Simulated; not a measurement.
Values for one crystal, relaxed and computed with plane-wave PAW PBEsol; other levels are named.

- Volume per atom = 13.84 Å³
- Band gap = 3.72 eV (indirect)
- Pressure derivative B′ = 4.3
- Bulk modulus (Birch–Murnaghan fit) = 171 GPa
- HSE06 gap on the PBEsol cell = 5.38 eV
- Elastic constants (relaxed ions, GPa) = C11 = 365, C12 = 74.1, C44 = 80.8
- Formation energy from the elements (no fitted shifts) = -3.34 eV/atom

Question: Which compound is it?
A. SrHfO3, cubic perovskite
B. ZnSO4, F-43m (Zn on 4c, S on 4a, O on 16e)
C. MgO, wurtzite
D. ZrO2, P4_2/nmc (Zr on 2a, O on 4d)

Answer: A, SrHfO3, cubic perovskite

Space group Pm-3m (cubic perovskite). The workflow started from a Materials Project entry (that database holds measured and hypothetical structures alike); the Crystallography Open Database files this formula in space group No. 221, but the cells were not matched. Whether it is the stable phase at ambient conditions was not checked. The cell was relaxed with PBEsol under the symmetry of its start; whether a distortion lowers the energy is not shown. No spin polarisation was allowed. The references are the lowest solids computed at this level, not always the standard phases (solids in place of the gases). Scalar-relativistic: spin–orbit coupling is off unless named, which matters more the heavier the elements.

Potentials: the later of the program's two PAW sets.
